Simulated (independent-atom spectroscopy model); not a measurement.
## Angle-resolved photoemission from 4.5 nm CaF₂ on GaAs

Calculated: angle-resolved photoelectron peak ratio of a uniform film on a substrate, with effective attenuation lengths from TPP-2M inelastic mean free paths (nominal band gaps) corrected for elastic scattering by the single-scattering albedo, Dirac-Hartree-Slater cross sections, magic-angle geometry in the dipole approximation. Angles are from the surface normal. Film CaF₂ (3.11 g/cm³) on GaAs (5.32 g/cm³), photon energy 1486.7 eV, peaks F 1s (film) and Ga 2p3/2 (substrate).

Attenuation lengths: 2.09 nm for the film peak in the film, 1.10 nm for the substrate peak in the film and 0.826 nm in the substrate.

The ratio is R = R∞·[1 − exp(−d/(L_f cos θ))]/exp(−d/(L_s cos θ)), with L_f and L_s the first two lengths and R∞ = 1.140 the ratio of the bulk signals, which holds the third.

```
emission angle (°)  film/substrate ratio
                 0                  59.3
                10                  63.5
                20                  78.4
                30                   116
                40                   219
```
